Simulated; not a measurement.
The relaxed structure here is a generated cell of NiSb: the first start was made by placing the elements on the sites of a structure type, and the end was not matched to a known phase here, so it may be hypothetical.

One starting cell of NiSb (a generated trial cell of NiSb in the AFLOW prototype AB_hP8_186_ab_ab (B5, as in SiC)) was relaxed twice with the program (plane waves, PAW, scalar-relativistic): with PBEsol at 420 eV and with PBE at 420 eV. The PBEsol result:

```yaml
crystal:
  lattice:
    - [4.13463, 0.00000, 0.00000]
    - [-2.06732, 3.58070, 0.00000]
    - [0.00000, 0.00000, 10.11108]
  atoms:
    - { symbol: Ni, position: [0.00000, 0.00000, 0.50299] }
    - { symbol: Ni, position: [0.00000, 0.00000, 0.00299] }
    - { symbol: Ni, position: [0.66667, 0.33333, 0.37050] }
    - { symbol: Ni, position: [0.33333, 0.66667, 0.87050] }
    - { symbol: Sb, position: [0.00000, 0.00000, 0.25263] }
    - { symbol: Sb, position: [0.00000, 0.00000, 0.75263] }
    - { symbol: Sb, position: [0.66667, 0.33333, 0.99952] }
    - { symbol: Sb, position: [0.33333, 0.66667, 0.49952] }
```

```json
[
 {"quantity": "space group", "PBEsol": "P6₃mc", "PBE": "P6₃mc"},
 {"quantity": "volume (Å³/atom)", "PBEsol": "18.71", "PBE": "[?]"},
 {"quantity": "a (Å)", "PBEsol": "4.135", "PBE": "[?]"},
 {"quantity": "c (Å)", "PBEsol": "10.111", "PBE": "[?]"},
 {"quantity": "gap (eV, no spin-orbit coupling)", "PBEsol": "0.00", "PBE": "[?]"}
]
```

**Question.** Fill in the PBE column.

**Answer.** 
- volume (Å³/atom), PBE: 19.64
- a (Å), PBE: 4.196
- c (Å), PBE: 10.309
- gap (eV, no spin-orbit coupling), PBE: 0.00

Both levels end in the same structure; PBE's volume is 5.0 % larger. Neither column is exact.

No spin polarisation in the result. A magnetic state may lie lower.

The run could not lose the symmetry of its start, so the end can be a saddle point.

The program is a first-principles code.
